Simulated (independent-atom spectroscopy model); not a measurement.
# LuMn₂Ge₂: ion backscattering

Material: LuMn₂Ge₂, density 8.161 g/cm³ (from a DFT-relaxed cell). Simulated ion backscattering from a thin film (Rutherford cross sections with L'Ecuyer screening, mean atomic weights, no energy loss or resonances); ideal resolution, and atoms about as light as the ion give no peak.

Conditions: 0.1 MeV ¹H ions, scattering angle 120°.

| energy (keV) | assignment | relative intensity | kinematic factor | cross section (b/sr) |
| --- | --- | --- | --- | --- |
| 94.6 | Mn | 27.9 | 0.9465 | 139 |
| 95.9 | Ge | 45.1 | 0.9592 | 224 |
| 98.3 | Lu | 100.0 | 0.9829 | 993 |

Problem. How do the shares of the listed intensity compare with the atomic fractions?

Solution. Lu: 57.8 % of the intensity, 20.0 % of the atoms; Ge: 26.1 % of the intensity, 40.0 % of the atoms; Mn: 16.1 % of the intensity, 40.0 % of the atoms. The Rutherford cross section grows roughly as Z².
